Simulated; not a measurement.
Ti2N (anti-anatase, I4_1/amd) at seven volumes, PBE (plane waves, PAW), shape and atoms relaxed at each. One row is withheld.

| V (Å³/atom) | P (GPa) |
|---|---|
| 11.569 | 20.26 |
| 11.950 | 12.47 |
| 12.332 | 5.75 |
| 12.713 | 0.00 |
| 13.094 | -4.90 |
| 13.476 | -9.10 |
| 13.857 | ? |

Question: Fit the shown pressures and predict the withheld one.

Answer: P = (3/2)B₀(x^(7/2) − x^(5/2))[1 + (3/4)(B′ − 4)(x − 1)] with x = (V₀/V)^(2/3). Least squares on the six rows gives V₀ = 12.714 Å³/atom, B₀ = 177 GPa, B′ = 4.13. At V = 13.857, x = 0.9442 and P = -12.76 GPa. The run itself gave -12.68 GPa.

The first step of the workflow began from a Materials Project structure, measured or hypothetical; the Crystallography Open Database files this formula in space group No. 141, but the cells were not matched. Its standing as an ambient phase is unchecked. The PBE relaxation kept the symmetry of its start; of distortions, only those at the zone centre were tested. No spin polarisation was allowed.

Potentials: the later of the program's two PAW sets.
